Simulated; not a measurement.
Consider the following.

Nb2N:
```cif
data_N3Nb6
_chemical_formula_sum 'Nb6 N3'
_space_group_name_H-M_alt 'P-31m'
_space_group_IT_number 162
_space_group_name_Hall '-P 3 2'
_cell_length_a 5.26591
_cell_length_b 5.26591
_cell_length_c 4.94550
_cell_angle_alpha 90.000
_cell_angle_beta 90.000
_cell_angle_gamma 120.000
loop_
_atom_site_label
_atom_site_type_symbol
_atom_site_symmetry_multiplicity
_atom_site_Wyckoff_symbol
_atom_site_fract_x
_atom_site_fract_y
_atom_site_fract_z
_atom_site_occupancy
Nb1 Nb 6 k 0.33357 0.33357 0.24887 1
N1 N 2 d 0.33333 0.66667 0.50000 1
N2 N 1 a 0.00000 0.00000 0.00000 1
```

This is the PBEsol-relaxed structure.

**Question.** All from plane-wave PAW PBEsol, unless another level is named. Estimate the electronic character.

**Answer.** metallic (no gap).

**Question.** Give the density of states at the Fermi level.

**Answer.** 0.39 states/eV per atom (mean over ±0.08 eV).

**Question.** And the formation energy from the elements (no fitted shifts)?

**Answer.** -1.07 eV/atom.

**Question.** What about the gap with spin–orbit coupling?

**Answer.** none (metallic).

The first step of the workflow began from a Materials Project structure, measured or hypothetical; the Crystallography Open Database copy checked does not list it. Its standing as an ambient phase is unchecked. Symmetry was held in the PBEsol relaxation; whether a distortion lowers the energy is not shown. No spin polarisation was allowed. With an odd number of electrons in the cell and no spin polarisation, the count alone makes it a metal. The references are the lowest solids computed at this level, not always the standard phases (solids in place of the gases). Spin–orbit coupling is left out wherever it is not named.

Potentials: the later of the program's two PAW sets.
